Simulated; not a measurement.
NaNbO3 (cubic perovskite)

```yaml
crystal:
  lattice:
    - [3.94425, 0.00000, 0.00000]
    - [0.00000, 3.94425, 0.00000]
    - [0.00000, 0.00000, 3.94425]
  atoms:
    - { symbol: Na, position: [0.00000, 0.00000, 0.00000] }
    - { symbol: Nb, position: [0.50000, 0.50000, 0.50000] }
    - { symbol: O, position: [0.00000, 0.50000, 0.50000] }
    - { symbol: O, position: [0.50000, 0.50000, 0.00000] }
    - { symbol: O, position: [0.50000, 0.00000, 0.50000] }
```

This relaxed cell (volume V₀) is scaled evenly in all directions, its shape held. Symmetry pins the atoms to their sites.

Computed with PBEsol (plane waves to 420 eV, PAW, scalar-relativistic). k mesh 9×9×9 (Γ-centred), Fermi-Dirac smearing 0.05 eV. Energies are smeared free energies. Compression counts positive. NaNbO3 is run without spin polarisation. NaNbO3 was relaxed with its symmetry unable to fall. This is a high-temperature form of NaNbO3. ΔE is measured from the relaxed starting cell.

```json
[
 {"V (Å³/atom)": "11.045", "ΔE (meV/atom)": "89.7"},
 {"V (Å³/atom)": "11.352", "ΔE (meV/atom)": "48.0"},
 {"V (Å³/atom)": "11.659", "ΔE (meV/atom)": "20.4"},
 {"V (Å³/atom)": "11.965", "ΔE (meV/atom)": "4.9"},
 {"V (Å³/atom)": "12.272", "ΔE (meV/atom)": "0.0"},
 {"V (Å³/atom)": "12.579", "ΔE (meV/atom)": "withheld"},
 {"V (Å³/atom)": "12.886", "ΔE (meV/atom)": "17.0"},
 {"V (Å³/atom)": "13.193", "ΔE (meV/atom)": "36.6"},
 {"V (Å³/atom)": "13.499", "ΔE (meV/atom)": "62.5"}
]
```

Question: Fit a third-order Birch-Murnaghan form (E₀, V₀, B₀, B₀′ free) to the given rows and predict ΔE at V = 12.579.

Answer: Least squares on the 8 given rows: ΔE = E₀ + (9V₀B₀/16)·y²·[2 + (B₀′ − 4)y], y = (V₀/V)^(2/3) − 1, with V₀ = 12.273 Å³/atom, B₀ = 193.8 GPa (160.2 GPa = 1 eV/Å³; the term in eV is multiplied by 1000), B₀′ = 4.35, E₀ = 0.00 meV/atom; root-mean-square residual 0.03 meV/atom. At 12.579 the fit gives 4.4 meV/atom; the calculation gives 4.4 meV/atom, the same to the digits shown. For the pressure the fit gives -4.5 GPa against the computed -4.5 GPa.

(Under strain, the slope of the energy per volume gives the stress and its curvature an elastic modulus.)
